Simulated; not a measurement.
Input:

LaOF:
```
LaOF
1.0
    4.04006     0.00000     0.00000
    0.00000     4.04006     0.00000
    0.00000     0.00000     5.77792
La O F
2 2 2
Direct
  0.50000   0.00000   0.71610
  0.00000   0.50000   0.28390
  0.00000   0.00000   0.50000
  0.50000   0.50000   0.50000
  0.50000   0.50000   0.00000
  0.00000   0.00000   0.00000
```

This is the PBEsol-relaxed structure. x, y and z are the axes in which the lattice vectors are written.

**Question.** All from PBEsol (plane waves, PAW), unless another level is named. Estimate the Debye temperature from the elastic constants.

**Answer.** 385 K.

**Question.** Predict the elastic constants (relaxed ions, GPa).

**Answer.** C11 = 187, C12 = 97.2, C13 = 70.2, C33 = 194, C44 = 40.3, C66 = 75.3.

Space group P4/nmm. The workflow started from a Materials Project entry (that database holds measured and hypothetical structures alike); the Crystallography Open Database copy checked does not list it. COD files the formula under space group No. 166, so this cell is another polymorph or a model. Its standing as an ambient phase is unchecked. The PBEsol relaxation kept the symmetry of its start; its stability against distortions is not shown here. Spin–orbit coupling is left out wherever it is not named.

Potentials: the later of the program's two PAW sets.
